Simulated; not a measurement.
Co₂MoS₄:
```yaml
crystal:
  lattice:
    - [5.35837, 0.00000, 0.00000]
    - [0.00000, 5.35837, 0.00000]
    - [0.00000, 0.00000, 31.00000]
  atoms:
    - { symbol: Mo, position: [0.00000, 0.00000, 0.50000] }
    - { symbol: Co, position: [0.50000, 0.00000, 0.50000] }
    - { symbol: Co, position: [0.00000, 0.50000, 0.50000] }
    - { symbol: S, position: [0.74497, 0.74497, 0.53752] }
    - { symbol: S, position: [0.25503, 0.25503, 0.53752] }
    - { symbol: S, position: [0.74497, 0.25503, 0.46248] }
    - { symbol: S, position: [0.25503, 0.74497, 0.46248] }
```
The run is spin-polarised.
The layer is periodic in x and y and isolated along z.

Relaxed with PBE.

Question: All from the unnamed program at the PBE level (PAW), unless another level is named. Give the magnetic order.

Answer: antiferromagnetic.

Question: And the net moment?

Answer: 0.00 μB per atom.

Space group P-42m (Cu2WS4-type). The layer was typed in or built on a layer type; whether it exists free-standing was not checked. The cell was relaxed with PBE under the symmetry of its start, as lowered by the spin order; its stability against distortions is not shown here. Magnetic state: antiferromagnetic, chosen from 3 collinear starts compared on coarse meshes (ties went to the first, and starts can fall back to one state), not a proven ground state. The program gave a warning on the electronic state, which may not be the lowest. No Hubbard U is applied.

Potentials: the later of the program's two PAW sets.
